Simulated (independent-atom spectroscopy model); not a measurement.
Calculated thin-foil intensities (RBEB ionisation, xraylib yields and rates) for an ideal detector. Only a fixed set of main lines is modelled (Kα, Kβ; from Sc Lℓ, Lη, Lα, Lβ1-4,6,15, Lγ1-3; from Gd Mα and Mβ, which are rough), and Siegbahn partners within 80 eV are merged at their weighted mean. Lines under 0.5 % are left out. Conditions: 100 keV beam, spectrum up to 10 keV.

Q: Which composition gives this spectrum?

| energy (keV) | relative intensity |
| --- | --- |
| 1.291 | 21.6 |
| 1.328 | 8.2 |
| 1.740 | 55.5 |
| 1.836 | 1.5 |
| 2.377 | 3.7 |
| 2.519 | 1.1 |
| 2.696 | 100.0 |
| 2.834 | 36.3 |
| 2.906 | 8.4 |
| 2.923 | 0.69 |
| 3.001 | 6.7 |
| 3.144 | 2.5 |
| 3.364 | 1.4 |
| 5.743 | 1.2 |
| 6.491 | 27.9 |
| 7.204 | 2.3 |
| 7.248 | 12.1 |
| 7.370 | 3.2 |
| 7.636 | 4.7 |
| 8.426 | 2.1 |
| 8.737 | 1.3 |

In this model the signal per atom, relative to the largest, is 0.837 for the peak at 6.491, 0.832 for the peak at 1.740, 1.00 for the peak at 2.696.

A. Dy₂Si₅Rh₃
B. DySi₂Rh₃
C. Dy₂Si₃Rh
D. DySi₂Rh₂

A: B. Assignments: 1.291 Dy Mα1,2, 1.328 Dy Mβ, 1.740 Si Kα1,2, 1.836 Si Kβ1,3, 2.377 Rh Lℓ, 2.519 Rh Lη, 2.696 Rh Lα1,2, 2.834 Rh Lβ1, 2.906 Rh Lβ3,4, 2.923 Rh Lβ6, 3.001 Rh Lβ2,15, 3.144 Rh Lγ1, 3.364 Rh Lγ2,3, 5.743 Dy Lℓ, 6.491 Dy Lα1,2, 7.204 Dy Lβ4, 7.248 Dy Lβ1, 7.370 Dy Lβ3, 7.636 Dy Lβ2,15, 8.426 Dy Lγ1, 8.737 Dy Lγ2,3. Intensity over signal per atom gives Dy 27.9/0.837 ≈ 33, Si 55.5/0.832 ≈ 67, Rh 100.0/1.00 ≈ 100, in the ratio 1 : 2 : 3.
